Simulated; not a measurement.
Crystals of one structure type (zinc blende) and one family of elements, relaxed and computed with an electronic-structure code at the r²SCAN level (PAW).

| crystal | V (Å³/atom) | B₀ by P(V) fit (GPa) |
|---|---|---|
| AlN | 10.43 | 210 |
| BP | 11.67 | 169 |
| BAs | 13.67 | ? |
| GaP | 20.25 | 87.6 |
| GaAs | 22.73 | 72.3 |
| InAs | 28.48 | 57.2 |
| GaSb | 28.83 | 52.8 |

Problem. Fit a straight line to ln B₀ against ln V and predict the withheld value.

Solution. Least squares on the 6 shown rows: ln B₀ = -1.30 × ln V + (8.364), with a scatter of 3.1 %. For BAs this gives 143. The run itself gave 141, a miss of 1.4 % of that.

All cells were relaxed under the symmetry of their starts (and spin orders); stability against distortions was not tested throughout. Spin–orbit coupling is left out wherever it is not named.

Potentials: the earlier of the program's two PAW sets. The files were generated under PBE; for other functionals the program regenerates the frozen cores, and for LDA and PBEsol the local potential too.
